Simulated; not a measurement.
One crystal and one scan (energy over volume and axial ratio) at two levels, PBE (plane waves to 420 eV, PAW, scalar-relativistic) and r2SCAN (plane waves to 500 eV, PAW, scalar-relativistic), each from its own relaxed cell and on its own mesh.

The crystal is hypothetical SnSe2 (rutile); volume and axial ratio are varied about the relaxed values (subscript 0).

The energy includes the smearing's −TS. SnSe2 was placed on the rutile prototype; in this space group it isn't among the measured cells at hand, so it is a hypothetical phase, unless it forms under other conditions; the measured ambient cells at hand have space group No. 164. SnSe2 was relaxed with its symmetry unable to fall. As the atoms are clamped, bonds stretch with the cell, which overstates energies and stresses. With partly filled bands, the response to shear is sensitive to the k mesh, so small differences along c/a are uncertain. Both scans cover V/V₀ from 0.920 to 1.080 and (c/a)/(c/a)₀ from 0.920 to 1.080.

```tsv
quantity	run 1	run 2
Lattice constant a (Å)	6.564	6.482
Lattice constant c (Å)	4.025	3.973
Relaxed volume (Å³/atom)	28.90	27.82
Modulus against c/a change at fixed volume, (3/4V)·∂²E/∂(ln c/a)² (fit, atoms clamped) (GPa)	17	22
```

**Question.** Which run is which level?

**Answer.** Run 1 is PBE, run 2 is r2SCAN. PBE gives the higher value for: lattice constant a; lattice constant c; relaxed volume. PBE gives the lower value for: modulus against c/a change at fixed volume. (PBE) At this level the bands of SnSe2 touch or barely overlap. (r2SCAN) At this level the bands of SnSe2 touch or barely overlap.

(A scan under strain: stresses follow from slopes of the energy per volume, elastic moduli from its curvatures.)
